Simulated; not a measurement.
TaRu:
```cif
data_RuTa
_chemical_formula_sum 'Ta1 Ru1'
_space_group_name_H-M_alt 'P4/mmm'
_space_group_IT_number 123
_space_group_name_Hall '-P 4 2'
_cell_length_a 3.02146
_cell_length_b 3.02146
_cell_length_c 3.39245
_cell_angle_alpha 90.000
_cell_angle_beta 90.000
_cell_angle_gamma 90.000
loop_
_atom_site_label
_atom_site_type_symbol
_atom_site_symmetry_multiplicity
_atom_site_Wyckoff_symbol
_atom_site_fract_x
_atom_site_fract_y
_atom_site_fract_z
_atom_site_occupancy
Ta1 Ta 1 d 0.50000 0.50000 0.50000 1
Ru1 Ru 1 a 0.00000 0.00000 0.00000 1
```

Relaxed with PBEsol.

**Question.** Decompose the optical modes at the zone centre into irreducible representations, and say which are infrared and Raman allowed.

**Answer.** Point group 4/mmm: Γ_opt = A2u + Eu. Infrared: A2u, Eu. Raman: none.

**Question.** Assign frequencies (DFPT, DFT-PBEsol with PAW potentials).

**Answer.** A2u 146, Eu 155 cm⁻¹.

The workflow started from a Materials Project entry (that database holds measured and hypothetical structures alike); the Crystallography Open Database files this formula in space group No. 123, but the cells were not matched. Its standing as an ambient phase is unchecked. The cell was relaxed with PBEsol under the symmetry of its start; of distortions, only those at the zone centre were tested. The run is not spin-polarised. As this level gives no gap, phonon frequencies hold no LO–TO term and depend on the k-mesh and smearing (Fermi–Dirac, 0.1 eV here). Scalar-relativistic: spin–orbit coupling is off unless named, which matters more the heavier the elements.

Potentials: the later of the program's two PAW sets.
